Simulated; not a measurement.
# Is this SiB2 stable against decomposition?

Method: DFT PBE, scalar-relativistic, plane waves, PAW. All cells share a 420 eV cutoff and Γ-centred k meshes spaced at most about 0.3 Å⁻¹ (about 0.25 or finer for metals, 2π included). No spin polarisation.

Formation energies are uncorrected and refer to the elements' standard structures at the same level.

These are static total energies at zero pressure.

The competitors are the elements and 2 reference phases of this chemical system (from databases or known types: SiB3, SiB6), relaxed at the same level; other known phases may be missing.

The candidate was reached from: CaC2 type (Immm).

```yaml
crystal:
  lattice:
    - [-1.49881, 2.06812, 2.33789]
    - [1.49881, -2.06812, 2.33789]
    - [1.49881, 2.06812, -2.33789]
  atoms:
    - { symbol: Si, position: [0.00000, 0.00000, 0.00000] }
    - { symbol: B, position: [0.32528, 0.82528, 0.50000] }
    - { symbol: B, position: [0.67472, 0.17472, 0.50000] }
```

The lowest competing mixture at this composition:

| phase | space group | source | share of atoms | ΔE_f (eV/atom) |
| --- | --- | --- | --- | --- |
| Si | - | element | 0.1111 | -0.0007 |
| SiB3 | Imma (No. 74) | Materials Project | 0.8889 | -0.040 |

The lowest database cell of Si (-0.0007) lies slightly below the reference, hence the non-zero entry.

**Question.** What are the hull's energy here, the candidate's formation energy and its margin?

**Answer.** The hull lies at -0.036 eV/atom, the weighted sum of the last column. The candidate has 0.724 eV/atom, which is 0.76 eV/atom above it. The candidate matches no cell in the subsets of the Crystallography Open Database and the Materials Project at hand. The margin is far too high for a likely synthesis. It holds B–B pairs (shortest 1.63 Å).
